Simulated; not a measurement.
A starting guess for TiC:

```xyz
2
Lattice="0.0000 2.1862 2.1862 2.1862 0.0000 2.1862 2.1862 2.1862 0.0000" Properties=species:S:1:pos:R:3 pbc="T T T"
C      0.0000     0.0000     0.0000
Ti     2.1862     2.1862     2.1862
```

Task: What pressure does PBEsol (plane waves, PAW) find here?

Result: -13.1 GPa.

Task: Cell and atoms are relaxed under the start's symmetry. What changes?

Result: The volume shrinks by 5.3 % and the energy changes by -24 meV/atom; space group Fm-3m. Structure at the end of this first relaxation, on a coarse k-mesh:
```xyz
2
Lattice="0.0000 2.1467 2.1467 2.1467 0.0000 2.1467 2.1467 2.1467 0.0000" Properties=species:S:1:pos:R:3 pbc="T T T"
C      0.0000     0.0000     0.0000
Ti     2.1467     2.1467     2.1467
```

The cell was relaxed with PBEsol under the symmetry of its start. No spin polarisation was allowed.

Potentials: the later of the program's two PAW sets.
